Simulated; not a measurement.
## RaGe2 in the ZrSi2-type structure

Method: PBE, scalar-relativistic; no spin polarisation; PAW, 600 eV, Γ-centred 8×8×8 mesh, 0.05 eV Gaussian smearing; PAW files: the program's generated set soft_2.

```
CELL_PARAMETERS angstrom
2.06329 -11.22241 0.00000
2.06329 11.22241 0.00000
0.00000 0.00000 4.04956
ATOMIC_POSITIONS crystal
Ra 0.61616 0.38384 0.25000
Ra 0.38384 0.61616 0.75000
Ge 0.96841 0.03159 0.25000
Ge 0.03159 0.96841 0.75000
Ge 0.25020 0.74980 0.25000
Ge 0.74980 0.25020 0.75000
```

The start was a prototype's sites filled with these elements, not a measured cell.

The cell has space group Cmcm (read at 0.01 Å). In it the stress is -0.02, 0.00, 0.00, 0.00, 0.00, 0.00 GPa and the largest force component 0.001 eV/Å. Each change below starts from this cell, without further relaxation. Stress is in GPa, positive in compression, in the order xx, yy, zz, yz, xz, xy; energies are counted from the cell above and are free energies with the smearing's entropy, which match forces and stress in a metal.

Problem. What happens when atom 4 (Ge) is moved by 0.02 Å along y?

Solution. The energy changes by 1.6 meV per cell, and the force on it along the shift is -0.161 eV/Å (−F/u = 8.05 eV/Å²). Stress: -0.06, 0.12, 0.07, 0.00, 0.00, 0.00.
```tsv
atom	Fx (eV/Å)	Fy	Fz
Ra1	0.000	0.019	0.000
Ra2	0.000	0.015	0.000
Ge3	0.000	0.118	0.000
Ge4	0.000	-0.161	0.000
Ge5	0.000	0.004	0.000
Ge6	0.000	0.006	0.000
```
In a harmonic crystal the energy would rise by −½F·u = ½ × 8.05 × 0.02² eV = 1.6 meV, which matches.

Problem. What happens when atom 4 (Ge) is moved by 0.12 Å along x?

Solution. The energy changes by 5.6 meV per cell, and the force on it along the shift is -0.093 eV/Å (−F/u = 0.78 eV/Å²). Stress: -0.03, 0.03, 0.02, 0.00, 0.00, -0.11.
```tsv
atom	Fx (eV/Å)	Fy	Fz
Ra1	0.107	-0.004	0.000
Ra2	0.040	0.002	0.000
Ge3	-0.052	-0.030	0.000
Ge4	-0.093	0.036	0.000
Ge5	-0.003	0.005	0.000
Ge6	0.001	-0.009	0.000
```
In a harmonic crystal the energy would rise by −½F·u = ½ × 0.78 × 0.12² eV = 5.6 meV, which matches.

Problem. What stress follows from an engineering strain of 1 % in xz, atoms carried along?

Solution. 0.00, -0.01, 0.00, 0.00, -0.17, 0.00 GPa; the energy changes by 1.0 meV per cell.
The change of the stress over the strain gives a clamped-atom stiffness of about 16.6 GPa for this component.

Problem. What stress follows from an engineering strain of 3 % in xx, atoms carried along?

Solution. -1.18, -0.67, -0.55, 0.00, 0.00, 0.00 GPa; the energy changes by 22.3 meV per cell.
```tsv
atom	Fx (eV/Å)	Fy	Fz
Ra1	0.000	0.049	0.000
Ra2	0.000	-0.049	0.000
Ge3	0.000	0.055	0.000
Ge4	0.000	-0.055	0.000
Ge5	0.000	0.039	0.000
Ge6	0.000	-0.039	0.000
```
The change of the stress over the strain gives a clamped-atom stiffness of about 39 GPa for this component, a secant value that lies under the elastic constant in tension and over it in compression, by several per cent for each per cent of strain.
In a harmonic crystal the energy would rise by V(½Cε² − σ₀ε), with σ₀ the stress of the unstrained cell, = 21.1 meV, close to the run's value; the rest has the sign of the anharmonic part, which a secant stiffness overstates.

Scalar-relativistic only: spin–orbit splittings of the heavy atoms' levels are missing.

Cost: 5 timed runs behind this (PBE single point; inputs of 6 atoms) needed 43 s to 3.4 min of wall time each (median 65 s), on 4 threads (processor not recorded). The program was a development build.
